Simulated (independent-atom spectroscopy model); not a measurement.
Calculated for a thin film: kinematic factor at the mean atomic weight, Rutherford cross section in the laboratory frame with L'Ecuyer screening, area = atoms × cross section. Energy loss, isotope splitting and nuclear resonances are left out, resolution is ideal, and atoms about as light as the ion give no peak. Conditions: 2 MeV ⁴He ions, scattering angle 165°.

Question: Every element of the compound shows at least one peak. Which elements are present, and in what ratio?

```
energy (keV)  relative intensity
         732                34.0
        1001                 6.9
        1221                29.8
        1561               100.0
```

In this model the signal per atom, relative to the largest, is 0.0679 for the peak at 732, 0.137 for the peak at 1001, 0.298 for the peak at 1221, 1.00 for the peak at 1561.

Answer: NaCu₂S₂O₁₀. Assignments: 732 O, 1001 Na, 1221 S, 1561 Cu. Intensity over signal per atom gives O 34.0/0.0679 ≈ 500, Na 6.9/0.137 ≈ 50, S 29.8/0.298 ≈ 100, Cu 100.0/1.00 ≈ 100, in the ratio 10 : 1 : 2 : 2.
